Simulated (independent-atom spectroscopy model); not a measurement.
Simulated characterisation of LaHg

Density 9.98 g/cm³ (from a cell in the Crystallography Open Database); formula mass 340 g/mol; mass fractions La 40.9 %, Hg 59.1 %.

**Electron-excited X-ray lines.** Line intensities are computed for a thin foil, without absorption or detector efficiency. Only a fixed set of main lines is modelled (Kα, Kβ; from Sc Lℓ, Lη, Lα, Lβ1-4,6,15, Lγ1-3; from Gd Mα and Mβ, which are rough), and Siegbahn partners within 80 eV are merged at their weighted mean. Lines under 0.5 % are left out.

Conditions: 80 keV beam, spectrum up to 40 keV.

| energy (keV) | assignment | relative intensity |
| --- | --- | --- |
| 2.195 | Hg Mα1,2 | 100.0 |
| 2.281 | Hg Mβ | 53.2 |
| 4.121 | La Lℓ | 2.1 |
| 4.529 | La Lη | 0.66 |
| 4.649 | La Lα1,2 | 54.7 |
| 5.042 | La Lβ1 | 24.0 |
| 5.062 | La Lβ4 | 3.7 |
| 5.143 | La Lβ3 | 5.6 |
| 5.384 | La Lβ2,15 | 8.9 |
| 5.792 | La Lγ1 | 4.0 |
| 6.069 | La Lγ2,3 | 2.2 |
| 8.722 | Hg Lℓ | 2.6 |
| 9.899 | Hg Lα2 | 5.2 |
| 9.989 | Hg Lα1 | 46.0 |
| 11.481 | Hg Lβ6 | 0.64 |
| 11.561 | Hg Lβ4 | 2.2 |
| 11.824 | Hg Lβ1 | 17.5 |
| 11.923 | Hg Lβ2,15 | 9.6 |
| 11.992 | Hg Lβ3 | 2.5 |
| 13.830 | Hg Lγ1 | 3.5 |
| 14.158 | Hg Lγ2 | 0.57 |
| 14.262 | Hg Lγ3 | 0.70 |
| 33.034 | La Kα2 | 1.8 |
| 33.442 | La Kα1 | 3.3 |
| 37.801 | La Kβ1 | 0.64 |

**Photoelectron survey.** Simulated survey. Each area is atoms × Dirac-Hartree-Slater cross section × dipole angular factor (unpolarised light) × TPP-2M mean free path, with flat transmission and tabulated elemental binding energies, so there are no chemical shifts. The TPP-2M gap parameter is set to 0, which shortens the paths if the solid is an insulator. At this photon energy non-dipole terms are ignored and TPP-2M is extrapolated. Listed are full shells bound by more than 14 eV, with kinetic energy above 150 eV and area above 1 % of the strongest (a doublet is listed only if both partners pass the cuts on binding and kinetic energy, and then whole if its stronger partner passes 1 %); Auger lines and the 2s levels of N, O and F are left out, and shallow levels are bands in real solids.

Conditions: photon energy 5414.7 eV, 54.7° between source and analyser.

```tsv
binding energy (eV)	assignment	relative intensity
16.8	La 5p3/2	1.4
19.3	La 5p1/2	0.78
64.5	Hg 5p3/2	5.0
83.1	Hg 5p1/2	2.8
99.9	Hg 4f7/2	5.0
102.5	La 4d5/2	4.2
104.0	Hg 4f5/2	4.1
105.3	La 4d3/2	3.0
127.0	Hg 5s	2.6
196.0	La 4p3/2	8.6
205.8	La 4p1/2	4.8
274.7	La 4s	5.0
358.8	Hg 4d5/2	26.7
378.2	Hg 4d3/2	19.8
576.6	Hg 4p3/2	26.1
680.2	Hg 4p1/2	13.5
802.2	Hg 4s	10.7
836.0	La 3d5/2	20.6
853.0	La 3d3/2	14.8
1128.0	La 3p3/2	35.5
1209.0	La 3p1/2	19.4
1362.0	La 3s	17.1
2295.0	Hg 3d5/2	100.0
2385.0	Hg 3d3/2	72.3
2847.0	Hg 3p3/2	65.4
3279.0	Hg 3p1/2	27.6
3562.0	Hg 3s	16.9
```

**Electron mean free paths.** Computed with TPP-2M (inelastic) and free-atom Dirac partial waves (elastic, transport); the effective attenuation length for overlayers is L = λ(1 − 0.738 ω) with albedo ω = λ/(λ + λ_tr). The TPP-2M gap parameter is set to 0, which shortens the paths if the solid is an insulator. Both formulas are extrapolated above 2 keV.

TPP-2M valence count per formula unit: 21; free-electron plasmon energy 22.6 eV.

```
energy (eV)  inelastic λ (nm)  elastic (nm)  transport (nm)  albedo  attenuation length (nm)
        200             0.599         0.354            1.81   0.249                    0.489
        289             0.730         0.437            2.00   0.267                    0.586
        334             0.796         0.474            2.12   0.273                    0.635
        700              1.30         0.704            3.12   0.294                     1.02
       1400              2.17         0.994            5.90   0.269                     1.74
       3000              3.96          1.48            14.3   0.217                     3.32
       5000              6.00          1.97            28.0   0.176                     5.22
       8000              8.86          2.59            54.3   0.140                     7.94
```

**X-ray fluorescence.** Calculated with the Sherman equation for a thick sample under monochromatic light: primary fluorescence only, ideal detector. Only a fixed set of main lines is modelled (Kα, Kβ; from Sc Lℓ, Lη, Lα, Lβ1-4,6,15, Lγ1-3; from Gd Mα and Mβ, which are rough), and Siegbahn partners within 80 eV are merged at their weighted mean. Lines under 1 keV or 0.3 % are left out.

Conditions: 20.216 keV photons, incidence 30°, take-off 60° from the surface.

```tsv
energy (keV)	assignment	relative intensity	depth (μm)
2.195	Hg Mα1,2	2.8	0.59
2.281	Hg Mβ	1.8	0.64
4.649	La Lα1,2	3.0	1.2
5.042	La Lβ1	2.1	1.4
5.062	La Lβ4	0.51	1.5
5.143	La Lβ3	0.81	1.5
5.384	La Lβ2,15	0.66	1.6
5.792	La Lγ1	0.36	1.5
8.722	Hg Lℓ	4.6	2.7
9.899	Hg Lα2	11.2	3.4
9.989	Hg Lα1	100.0	3.4
10.647	Hg Lη	1.9	3.7
11.481	Hg Lβ6	1.7	4.2
11.561	Hg Lβ4	7.7	4.2
11.824	Hg Lβ1	80.1	4.3
11.923	Hg Lβ2,15	26.9	4.4
11.992	Hg Lβ3	9.2	4.4
13.830	Hg Lγ1	15.1	4.1
14.158	Hg Lγ2	2.0	4.2
14.262	Hg Lγ3	2.2	3.8
```

The depth is the 1/e sampling depth of each line in this geometry.
